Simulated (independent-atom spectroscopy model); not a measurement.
Model calculation of the refractive index n = 1 − δ + i β from Henke atomic scattering factors, independent atoms; the tables cover 30 eV to 30 keV.

The intended calculation: CaLaGaCuO₅, density 5.43 g/cm³, photon energy 676.8 eV.

**Question.** This was typed. What does the program do?

```yaml
formula: CaLaGaCuO5
density: 5.43   # g/cm3
photon_energy: 12   # eV
```

**Answer.** It refuses the input: photon energy outside the tables. The typed 12 eV is below 30 eV. The sound input gives δ = 1.479e-03 and β = 5.059e-04.
